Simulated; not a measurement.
ZrSi2:
```yaml
crystal:
  lattice:
    - [1.85302, -7.39939, 0.00000]
    - [1.85302, 7.39939, 0.00000]
    - [0.00000, 0.00000, 3.67678]
  atoms:
    - { symbol: Zr, position: [0.89460, 0.10540, 0.25000] }
    - { symbol: Zr, position: [0.10540, 0.89460, 0.75000] }
    - { symbol: Si, position: [0.44689, 0.55311, 0.75000] }
    - { symbol: Si, position: [0.55311, 0.44689, 0.25000] }
    - { symbol: Si, position: [0.25026, 0.74974, 0.25000] }
    - { symbol: Si, position: [0.74974, 0.25026, 0.75000] }
```

Relaxed with DFT-PBE with PAW potentials. Indices refer to the conventional cell of Cmcm, a = 3.706 Å, b = 14.799 Å, c = 3.677 Å, α = β = γ = 90.00°.

Question: Simulate the powder diffraction pattern (neutron, λ = 1.5401 Å; lines above 1 %) up to 2θ = 90°.

Answer: Simulated powder pattern, neutron, λ = 1.5401 Å (kinematic, ideal powder, no thermal factors, coherent scattering alone; the 30 strongest lines at most, above 1 %, up to 2θ = 90°):

```json
[
 {"2θ (°)": "27.05", "d (Å)": "3.293", "I/Imax (%)": "9.4", "hkl": "(021)"},
 {"2θ (°)": "30.13", "d (Å)": "2.963", "I/Imax (%)": "10", "hkl": "(130)"},
 {"2θ (°)": "36.38", "d (Å)": "2.466", "I/Imax (%)": "16", "hkl": "(060)"},
 {"2θ (°)": "38.90", "d (Å)": "2.313", "I/Imax (%)": "11", "hkl": "(150)"},
 {"2θ (°)": "39.00", "d (Å)": "2.307", "I/Imax (%)": "100", "hkl": "(131)"},
 {"2θ (°)": "44.17", "d (Å)": "2.048", "I/Imax (%)": "16", "hkl": "(061)"},
 {"2θ (°)": "49.11", "d (Å)": "1.853", "I/Imax (%)": "20", "hkl": "(200)"},
 {"2θ (°)": "49.53", "d (Å)": "1.838", "I/Imax (%)": "20", "hkl": "(002)"},
 {"2θ (°)": "55.55", "d (Å)": "1.652", "I/Imax (%)": "8.5", "hkl": "(081)"},
 {"2θ (°)": "56.96", "d (Å)": "1.615", "I/Imax (%)": "5.0", "hkl": "(221)"},
 {"2θ (°)": "59.07", "d (Å)": "1.562", "I/Imax (%)": "6.4", "hkl": "(132)"},
 {"2θ (°)": "61.64", "d (Å)": "1.503", "I/Imax (%)": "14", "hkl": "(190)"},
 {"2θ (°)": "62.63", "d (Å)": "1.482", "I/Imax (%)": "13", "hkl": "(260)"},
 {"2θ (°)": "62.99", "d (Å)": "1.474", "I/Imax (%)": "13", "hkl": "(062)"},
 {"2θ (°)": "64.70", "d (Å)": "1.439", "I/Imax (%)": "9.6", "hkl": "(152)"},
 {"2θ (°)": "67.21", "d (Å)": "1.391", "I/Imax (%)": "7.0", "hkl": "(191)"},
 {"2θ (°)": "68.16", "d (Å)": "1.374", "I/Imax (%)": "16", "hkl": "(261)"},
 {"2θ (°)": "72.06", "d (Å)": "1.309", "I/Imax (%)": "1.8", "hkl": "(280)"},
 {"2θ (°)": "72.32", "d (Å)": "1.305", "I/Imax (%)": "22", "hkl": "(202)"},
 {"2θ (°)": "75.02", "d (Å)": "1.265", "I/Imax (%)": "5.0", "hkl": "(1 11 0)"},
 {"2θ (°)": "77.27", "d (Å)": "1.233", "I/Imax (%)": "11", "hkl": "(281)"},
 {"2θ (°)": "79.97", "d (Å)": "1.198", "I/Imax (%)": "2.2", "hkl": "(330)"},
 {"2θ (°)": "80.17", "d (Å)": "1.196", "I/Imax (%)": "11", "hkl": "(1 11 1)"},
 {"2θ (°)": "82.39", "d (Å)": "1.169", "I/Imax (%)": "8.3", "hkl": "(0 12 1)"},
 {"2θ (°)": "82.87", "d (Å)": "1.164", "I/Imax (%)": "19", "hkl": "(192)"},
 {"2θ (°)": "83.76", "d (Å)": "1.154", "I/Imax (%)": "18", "hkl": "(262)"},
 {"2θ (°)": "84.98", "d (Å)": "1.140", "I/Imax (%)": "3.5", "hkl": "(350)"},
 {"2θ (°)": "85.04", "d (Å)": "1.139", "I/Imax (%)": "31", "hkl": "(331)"},
 {"2θ (°)": "85.68", "d (Å)": "1.133", "I/Imax (%)": "31", "hkl": "(133)"},
 {"2θ (°)": "89.11", "d (Å)": "1.098", "I/Imax (%)": "6.0", "hkl": "(063)"}
]
```

Symmetry was held in the PBE relaxation. The run is not spin-polarised.

Potentials: the later of the program's two PAW sets.
